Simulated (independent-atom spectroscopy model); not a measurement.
**X-ray reflectivity of SiC / Hf / Nb₂O₅ / CdTe / GaAs**

Simulated: specular X-ray reflectivity by Parratt recursion with Névot-Croce roughness and Henke factors; no beam divergence or background; θ is the grazing angle of incidence, not 2θ. Photon energy 8047.8 eV; layers from the top.

```
layer  density (g/cm³)  thickness (nm)  roughness of its top (nm)
  SiC             2.78            27.4                       0.94
   Hf            11.45            20.9                       0.18
Nb₂O₅             4.49            10.4                       0.11
 CdTe             5.63            9.85                       0.98
 GaAs             5.32       substrate                       0.93
```

(θ (°), log₁₀ R): (0.060, 0.00), (0.070, 0.00), (0.080, -0.01), (0.090, -0.01), (0.100, -0.01), (0.110, -0.01), (0.120, -0.01), (0.130, -0.01), (0.140, -0.01), (0.150, -0.01), (0.160, -0.01), (0.170, -0.01), (0.180, -0.02), (0.190, -0.02), (0.200, -0.02), (0.210, -0.02), (0.220, -0.03), (0.230, -0.04), (0.240, -0.05), (0.250, -0.07), (0.260, -0.12), (0.270, -0.26), (0.280, -0.36), (0.290, -0.21), (0.300, -0.13), (0.310, -0.11), (0.320, -0.11), (0.330, -0.13), (0.340, -0.16), (0.350, -0.21), (0.360, -0.25), (0.370, -0.27), (0.380, -0.26), (0.390, -0.24), (0.400, -0.24), (0.410, -0.27), (0.420, -0.33), (0.430, -0.44), (0.440, -0.63), (0.450, -0.93), (0.460, -1.31), (0.470, -1.60), (0.480, -1.62), (0.490, -1.46), (0.500, -1.29), (0.510, -1.16), (0.520, -1.09), (0.530, -1.08), (0.540, -1.13), (0.550, -1.25)

The reflectivity stays below one half from 0.42° on. Away from its ends the grid shows 3 minima deeper than 0.02 in log₁₀ R, and log₁₀ R is -1.3 at 0.55°.
